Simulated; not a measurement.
Values for one crystal, relaxed and computed with PBE (plane waves, PAW); other levels are named.

- Volume per atom: 11.66 Å³
- Band gap: 2.12 eV (indirect)
- Pressure derivative B′: 2.5
- Formation energy from the elements (no fitted shifts): -3.03 eV/atom
- Smallest direct gap on the standard path: 2.43 eV
- Bulk modulus (Birch–Murnaghan fit): 171 GPa
- Electron effective mass: 0.42, 0.42, 4.1 mₑ (principal values)

Problem. Which of these materials gives this?
A. SnO2, rutile
B. CsPbCl3, cubic perovskite
C. MgSe, rock salt
D. TiO2, anatase

Solution. D, TiO2, anatase

Space group I4_1/amd (anatase). Symmetry was held in the PBE relaxation. No spin polarisation was allowed. The references are the lowest solids computed at this level, not always the standard phases (solids in place of the gases).

Potentials: the later of the program's two PAW sets.
